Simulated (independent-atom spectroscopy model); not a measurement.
**Simulated characterisation of HfI₄**

Density 5.244 g/cm³ (from a DFT-relaxed cell); formula mass 686 g/mol; mass fractions Hf 26.0 %, I 74.0 %.

**Electron mean free paths.** Computed with TPP-2M (inelastic) and free-atom Dirac partial waves (elastic, transport); the effective attenuation length for overlayers is L = λ(1 − 0.738 ω) with albedo ω = λ/(λ + λ_tr). The TPP-2M gap parameter is set to 0, which shortens the paths if the solid is an insulator. Both formulas are extrapolated above 2 keV.

TPP-2M valence count per formula unit: 32; free-electron plasmon energy 14.2 eV.

| energy (eV) | inelastic λ (nm) | elastic (nm) | transport (nm) | albedo | attenuation length (nm) |
| --- | --- | --- | --- | --- | --- |
| 112 | 0.582 | 0.798 | 1.99 | 0.226 | 0.485 |
| 300 | 0.997 | 0.894 | 2.85 | 0.259 | 0.806 |
| 500 | 1.41 | 1.10 | 3.82 | 0.270 | 1.13 |
| 662 | 1.73 | 1.25 | 4.81 | 0.264 | 1.39 |
| 700 | 1.80 | 1.28 | 5.03 | 0.264 | 1.45 |
| 1200 | 2.71 | 1.67 | 8.72 | 0.237 | 2.24 |
| 1400 | 3.05 | 1.80 | 10.3 | 0.228 | 2.54 |
| 5000 | 8.57 | 3.54 | 53.8 | 0.137 | 7.70 |

**X-ray fluorescence.** Simulated primary fluorescence of a thick homogeneous sample (Sherman equation, xraylib cascade cross sections); no secondary enhancement or detector response. Only a fixed set of main lines is modelled (Kα, Kβ; from Sc Lℓ, Lη, Lα, Lβ1-4,6,15, Lγ1-3; from Gd Mα and Mβ, which are rough), and Siegbahn partners within 80 eV are merged at their weighted mean. Lines under 1 keV or 0.3 % are left out.

Conditions: 15 keV photons, incidence 45°, take-off 45° from the surface.

```
energy (keV)  assignment  relative intensity  depth (μm)
       1.645    Hf Mα1,2                 2.2        0.49
       1.699       Hf Mβ                0.66        0.46
       3.485        I Lℓ                0.69         1.7
       3.780        I Lη                0.35         2.1
       3.936     I Lα1,2                23.8         2.3
       4.221       I Lβ1                15.9         2.6
       4.292     I Lβ3,4                10.0         2.7
       4.508    I Lβ2,15                 4.4         3.0
       4.803       I Lγ1                 1.6         1.9
       5.065     I Lγ2,3                 1.3         1.7
       6.960       Hf Lℓ                 3.5         3.0
       7.893    Hf Lα1,2               100.0         4.0
       8.139       Hf Lη                 1.7         4.2
       8.905      Hf Lβ4                11.8         5.0
       9.023      Hf Lβ6                 1.4         5.1
       9.023      Hf Lβ1                80.8         5.1
       9.163      Hf Lβ3                16.1         5.3
       9.346   Hf Lβ2,15                24.0         5.5
      10.516      Hf Lγ1                16.6         5.8
      10.866    Hf Lγ2,3                 7.7         5.7
```

The depth is the 1/e sampling depth of each line in this geometry.

**Electron-excited X-ray lines.** Calculated thin-foil intensities (RBEB ionisation, xraylib yields and rates) for an ideal detector. Only a fixed set of main lines is modelled (Kα, Kβ; from Sc Lℓ, Lη, Lα, Lβ1-4,6,15, Lγ1-3; from Gd Mα and Mβ, which are rough), and Siegbahn partners within 80 eV are merged at their weighted mean. Lines under 0.5 % are left out.

Conditions: 200 keV beam, spectrum up to 40 keV.

| energy (keV) | assignment | relative intensity |
| --- | --- | --- |
| 1.645 | Hf Mα1,2 | 47.7 |
| 1.699 | Hf Mβ | 14.1 |
| 3.485 | I Lℓ | 3.8 |
| 3.780 | I Lη | 1.3 |
| 3.936 | I Lα1,2 | 100.0 |
| 4.221 | I Lβ1 | 45.0 |
| 4.292 | I Lβ3,4 | 18.5 |
| 4.371 | I Lβ6 | 0.81 |
| 4.508 | I Lβ2,15 | 14.0 |
| 4.803 | I Lγ1 | 6.4 |
| 5.065 | I Lγ2,3 | 4.0 |
| 6.960 | Hf Lℓ | 1.2 |
| 7.893 | Hf Lα1,2 | 26.2 |
| 8.905 | Hf Lβ4 | 2.1 |
| 9.023 | Hf Lβ1 | 11.2 |
| 9.163 | Hf Lβ3 | 2.8 |
| 9.346 | Hf Lβ2,15 | 4.6 |
| 10.516 | Hf Lγ1 | 2.0 |
| 10.866 | Hf Lγ2,3 | 1.2 |
| 28.317 | I Kα2 | 8.9 |
| 28.612 | I Kα1 | 16.5 |
| 32.276 | I Kβ1,3 | 4.8 |
| 33.047 | I Kβ2 | 0.96 |

**Photoelectron survey.** Simulated without chemical shifts from Dirac-Slater cross sections, dipole angular factors and TPP-2M paths; analyser transmission is flat. The TPP-2M gap parameter is set to 0, which shortens the paths if the solid is an insulator. At this photon energy non-dipole terms are ignored and TPP-2M is extrapolated. Listed are full shells bound by more than 14 eV, with kinetic energy above 150 eV and area above 1 % of the strongest (a doublet is listed only if both partners pass the cuts on binding and kinetic energy, and then whole if its stronger partner passes 1 %); Auger lines and the 2s levels of N, O and F are left out, and shallow levels are bands in real solids.

Conditions: photon energy 2984.3 eV, 45° between source and analyser.

```
binding energy (eV)  assignment  relative intensity
               14.2    Hf 4f7/2                 4.6
               15.9    Hf 4f5/2                 3.6
               29.9    Hf 5p3/2                 2.3
               38.0    Hf 5p1/2                 1.2
               48.9     I 4d5/2                16.9
               50.6     I 4d3/2                11.9
               64.2       Hf 5s                 1.2
              123.0        I 4p                37.2
              186.0        I 4s                11.4
              211.5    Hf 4d5/2                20.8
              220.0    Hf 4d3/2                14.8
              380.7    Hf 4p3/2                15.2
              438.2    Hf 4p1/2                 7.4
              538.0       Hf 4s                 5.6
              619.3     I 3d5/2                99.5
              630.8     I 3d3/2                69.5
              875.0     I 3p3/2               100.0
              931.0     I 3p1/2                51.6
             1072.0        I 3s                36.5
             1662.0    Hf 3d5/2                78.3
             1716.0    Hf 3d3/2                54.2
             2107.0    Hf 3p3/2                28.6
             2365.0    Hf 3p1/2                10.0
             2601.0       Hf 3s                 4.4
```
